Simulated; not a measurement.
The relaxed structure here is a generated cell of GaN: the first start was made by placing the elements on the sites of a structure type, and the end was not matched to a known phase here, so it may be hypothetical. Known forms of GaN include space group No. 186, 216.

The end point of a relaxation of GaN. Method: PBE (plane waves to 420 eV, PAW, scalar-relativistic).

```
CELL_PARAMETERS angstrom
     -2.91668     2.91668     2.68998
      2.91668    -2.91668     2.68998
      2.91668     2.91668    -2.68998
ATOMIC_POSITIONS crystal
  N  0.75000 0.75000 0.00000
  N  0.25000 0.25000 0.00000
  N  0.25000 0.75000 0.50000
  N  0.75000 0.25000 0.50000
  Ga 0.17294 0.67294 0.84588
  Ga 0.32706 0.17294 0.50000
  Ga 0.67294 0.82706 0.50000
  Ga 0.82706 0.32706 0.15412
```

Question: Determine the symmetry and give the standard cell with its independent sites.

Answer: Space group I4/mcm (No. 140); a = b = 5.833 Å, c = 5.380 Å, α = β = γ = 90.00°

| atom | site | symmetry | x | y | z |
|---|---|---|---|---|---|
| N | 4a | 422 | 0.0000 | 0.0000 | 0.2500 |
| N | 4b | -42m | 0.0000 | 0.5000 | 0.2500 |
| Ga | 8h | m.2m | 0.1729 | 0.3271 | 0.0000 |

This is the AFLOW prototype AB_tI16_140_ab_h (B37, as in TlSe).

Question: Give the shortest distances between elements (the closest pairs, up to four, under 3.6 Å).

Answer: Ga–N 1.96 Å; N–N 2.69 Å; Ga–Ga 2.85 Å.

- Volume per atom: 11.44 Å³
- Density: 6.08 g/cm³
- Band gap: no gap (metallic)
- Density of states at the Fermi level: about 0.25 states/eV/atom (0.05 eV Fermi–Dirac broadening, 12×12×12 k-mesh)

The calculation was run without spin polarisation, so it does not show whether a magnetic state lies lower.

The run could not lose the symmetry of its start: the end is stationary, and may be a saddle point rather than a minimum.
